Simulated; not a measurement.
# PaGa (CsCl-type structure)

Method: PBE+U (U_eff = 3 eV on Pa 5f), scalar-relativistic; collinear spin; PAW, 420 eV, 8×8×8 k-mesh, Gaussian smearing of 0.05 eV; PAW files: the program's generated set soft_2.

```
Pa Ga
1.0
     3.63783    0.00000    0.00000
     0.00000    3.63783    0.00000
     0.00000    0.00000    3.63783
Pa Ga
1 1
Direct
  0.00000 0.00000 0.00000
  0.50000 0.50000 0.50000
```

The structure was built from a prototype; whether the compound forms in it isn't claimed.

Magnetic state: ferromagnetic, site spin moments Pa 1.17; Ga 0.09 μB.

The cell is relaxed to zero pressure at this level.

Path: Γ–X–M–Γ–R–X | R–M, with Γ = (0.000, 0.000, 0.000), X = (0.000, 0.500, 0.000), M = (0.500, 0.500, 0.000), R = (0.500, 0.500, 0.500) in reciprocal vectors of the calculation's cell.

Levels between -6 and 3 eV from the Fermi level at the path's named points:
| point | spin | below E_F (eV) | above E_F (eV) |
| --- | --- | --- | --- |
| Γ | up | -1.88 -1.88 -1.26 | 0.81 0.81 0.81 1.42 1.42 1.42 |
| Γ | down | -1.39 -1.39 | 1.32 1.32 1.32 1.80 1.80 1.80 2.81 |
| X | up | -5.53 -4.73 -1.39 -1.14 -0.23 -0.23 | 0.88 0.96 1.43 1.43 1.98 1.98 |
| X | down | -5.39 -4.36 -0.59 | 0.23 0.23 1.23 1.71 1.92 1.92 2.52 2.52 2.66 |
| M | up | -1.91 -1.42 -0.82 -0.82 | 1.11 1.11 1.74 1.74 1.91 2.06 2.13 2.13 |
| M | down | -0.88 -0.60 -0.60 | 1.64 1.87 1.87 2.31 2.31 2.44 2.48 2.48 2.58 |
| R | up | -4.99 -3.80 -3.80 -3.80 | 0.17 1.21 1.21 1.21 1.97 1.97 1.97 |
| R | down | -3.98 -3.46 -3.46 -3.46 | 1.96 1.96 1.96 2.34 2.34 2.34 |

By these bands, is it a metal or an insulator, and if it has a gap, where are the band edges on this path?

A metal: bands cross the Fermi level.

Open d and f shells can converge to several self-consistent states; this is the one that the run reached. Spin–orbit coupling, which matters for such heavy elements, is left out. Site moments are of spin, integrated over atomic spheres. Outside insulating oxides and halides a U of this size tends to overlocalise the f electrons and swell the cell by several per cent or more; the magnetism that it makes in a metal isn't a prediction either. The moments were started parallel, and the real magnetic order may be another.

The run behind this (2 atoms in its input, 2 SCF iterations) took 13 s on 2 threads (processor not recorded). The program was a development build.
